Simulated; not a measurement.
Cl (molecular I2 type), relaxed and computed with several functionals (plane waves, PAW).

```
functional  a (Å)  c (Å)  V (Å³/atom)  gap (eV)  B₀ by P(V) fit (GPa)
----------  -----  -----  -----------  --------  --------------------
r²SCAN      6.542  8.282        27.95      2.63                   6.9
LDA         6.188  7.794        22.38      1.86                  16.7
PBE         7.987  8.336        35.73      2.30                   1.3
```

Relaxed far from the usual cell of the phase: Cl, molecular I2 type with LDA; Cl, molecular I2 type with PBE. Gas or liquid at ambient conditions: Cl, molecular I2 type. Weakly bound layers, chains or molecules computed without a dispersion correction, so cells and soft constants are ill determined: Cl, molecular I2 type with r²SCAN; Cl, molecular I2 type with LDA; Cl, molecular I2 type with PBE. All cells were relaxed under the symmetry of their starts (and spin orders); stability against distortions was not tested throughout.

Potentials: the later of the program's two PAW sets.

The program is a plane-wave DFT code.
